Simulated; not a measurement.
Theory: DFT PBE, scalar-relativistic, plane waves, PAW.

Plane waves to 420 eV, a k mesh through Γ of 14×14×6 on the computed 4-atom cell and Gaussian smearing (0.10 eV); no spin polarisation.

```
CELL_PARAMETERS angstrom
1.74872 -2.36377 0.00000
1.74872 2.36377 0.00000
0.00000 0.00000 9.32221
ATOMIC_POSITIONS crystal
Re 0.00000 0.00000 0.00000
Hf 0.50000 0.50000 0.74127
Hf 0.00000 0.00000 0.50000
Hf 0.50000 0.50000 0.25873
```

Question: Is this geometry at equilibrium? Which atom feels the largest force?

Answer: It isn't. Atom 2 (Hf) feels (0.00, 0.00, 2.64) eV/Å, 2.637 eV/Å in size, and symmetry-related atoms feel the same size.

Question: Give all forces and the stress.

Answer:
| atom | Fx | Fy | Fz |
| --- | --- | --- | --- |
| Re1 | 0.000 | 0.000 | 0.000 |
| Hf2 | 0.000 | 0.000 | 2.637 |
| Hf3 | 0.000 | 0.000 | 0.000 |
| Hf4 | 0.000 | 0.000 | -2.637 |
Stress (GPa, compression positive):
```
2.44 0.00 0.00
0.00 3.75 0.00
0.00 0.00 2.90
```

Spin–orbit coupling is left out, which can shift energies with elements as heavy as these.

Time and hardware: the PBE single point behind this (4 atoms in its input) took 63 s (wall time) on one thread (processor not recorded). The command was `dft run input.yaml --threads 1 --pin off --max-ram 1331MiB --backend cpu --events-out ev --progress --plain --runs-dir out`. The program was a development build.
